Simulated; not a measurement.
Co: collinear spin orders tried at one geometry (relaxed with PBE), each a single point on a coarse k-mesh and not all checked for lower states; arrows give the direction of each atom's spin.

A (↑):
```yaml
crystal:
  lattice:
    - [2.34665, 0.00000, 0.00000]
    - [-1.17332, 2.03226, 0.00000]
    - [0.00000, 0.00000, 26.00000]
  atoms:
    - { symbol: Co, position: [0.00000, 0.00000, 0.50000] }
```

B (↑ ↓):
```yaml
crystal:
  lattice:
    - [2.34665, 0.00000, 0.00000]
    - [0.00000, 4.06451, 0.00000]
    - [0.00000, 0.00000, 26.00000]
  atoms:
    - { symbol: Co, position: [0.00000, 0.00000, 0.50000] }
    - { symbol: Co, position: [0.50000, 0.50000, 0.50000] }
```

Q: Put the candidates in order of energy, lowest first, for plane-wave PAW PBE.

A: A (0 meV/atom), B (278 meV/atom)

Space group P6/mmm (flat triangular-type). The layer was typed in or built on a layer type; whether it exists free-standing was not checked. It is flat by the symmetry kept. The cell was relaxed with PBE under the symmetry of its start; whether a distortion lowers the energy is not shown. The runs shown start from the spins given; the last run of the workflow is ferromagnetic, chosen from 2 collinear starts compared on coarse meshes (ties went to the first, and starts can fall back to one state), not a proven ground state.

Potentials: the later of the program's two PAW sets.
